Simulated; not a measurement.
An input:

Input:
```yaml
crystal:
  lattice:
    - [3.1312478642, 0.0, 0.0]
    - [-1.5656239321, 2.711740196, 0.0]
    - [0.0, 0.0, 10.06586]
  atoms:
    - { symbol: Ga, position: [0.3333333333, 0.6666666667, 0.0] }
    - { symbol: N, position: [0.3333333333, 0.6666666667, 0.197513] }
    - { symbol: Al, position: [0.6666666667, 0.3333333333, 0.259886] }
    - { symbol: N, position: [0.6666666667, 0.3333333333, 0.447381] }
    - { symbol: Al, position: [0.3333333333, 0.6666666667, 0.506591] }
    - { symbol: N, position: [0.3333333333, 0.6666666667, 0.694086] }
    - { symbol: Al, position: [0.6666666667, 0.3333333333, 0.753295] }
    - { symbol: N, position: [0.6666666667, 0.3333333333, 0.940791] }
kpoints:
  mp_grid: { grid: [9, 9, 3] }
basis: { xc_grid: 2 }
hamiltonian:
  xc: pbe
  pseudopotentials: { paw: { folder: ./paw }, kind: paw }
scf:
  occupations: { method: gaussian, width: 0.05 }
relax:
  f_tol: 0.02
  max_steps: 150
  cell: {}
output: { eigenvalues: true }
```

**Question.** How many symmetry operations and irreducible k-points will the run report?

**Answer.** 6 operations, 31 of 243 k-points.

**Question.** With a cutoff of 420 eV, how many plane waves at Γ?

**Answer.** 1653.

It took about 60 core-seconds (a rough figure) on shared server cores.

Space group P3m1. The start of the workflow was typed in or built on a structure type; neither database checked (COD, Materials Project) lists it. Whether it is the stable phase at ambient conditions was not checked. The cell was relaxed with PBE under the symmetry of its start; its stability against distortions is not shown here.

Potentials: the earlier of the program's two PAW sets.

The program is a plane-wave DFT code.
